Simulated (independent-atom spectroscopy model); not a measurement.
# X-ray reflectivity of Si₃N₄ / GaAs / Si

Model calculation of the specular X-ray reflectivity by Parratt recursion with Névot-Croce roughness and Henke factors; no beam divergence or background; θ is the grazing angle of incidence, not 2θ. Photon energy 8047.8 eV; layers from the top.

| layer | density (g/cm³) | thickness (nm) | roughness of its top (nm) |
| --- | --- | --- | --- |
| Si₃N₄ | 2.85 | 17 | 0.96 |
| GaAs | 5 | 3.19 | 0.96 |
| Si | 2.33 | substrate | 0.52 |

| θ (°) | log₁₀ R |
| --- | --- |
| 0.1 | -0.01 |
| 0.15 | -0.01 |
| 0.2 | -0.02 |
| 0.25 | -0.18 |
| 0.3 | -1.45 |
| 0.35 | -1.42 |
| 0.4 | -1.36 |
| 0.45 | -2.00 |
| 0.5 | -3.38 |
| 0.55 | -2.21 |
| 0.6 | -2.19 |
| 0.65 | -2.67 |
| 0.7 | -3.92 |
| 0.75 | -3.07 |
| 0.8 | -2.89 |
| 0.85 | -3.19 |
| 0.9 | -4.12 |
| 0.95 | -4.07 |
| 1 | -3.65 |
| 1.05 | -3.80 |
| 1.1 | -4.50 |
| 1.15 | -5.17 |
| 1.2 | -4.44 |
| 1.25 | -4.46 |
| 1.3 | -5.02 |
| 1.35 | -5.78 |
| 1.4 | -5.03 |
| 1.45 | -4.96 |
| 1.5 | -5.33 |
| 1.55 | -5.79 |
| 1.6 | -5.45 |
| 1.65 | -5.33 |
| 1.7 | -5.52 |
| 1.75 | -5.84 |
| 1.8 | -5.82 |
| 1.85 | -5.72 |
| 1.9 | -5.82 |
| 1.95 | -6.05 |
| 2 | -6.17 |
| 2.05 | -6.15 |

The reflectivity stays below one half from 0.3° on. Away from its ends the grid shows 8 minima deeper than 0.02 in log₁₀ R, and log₁₀ R is -6.2 at 2.05°.
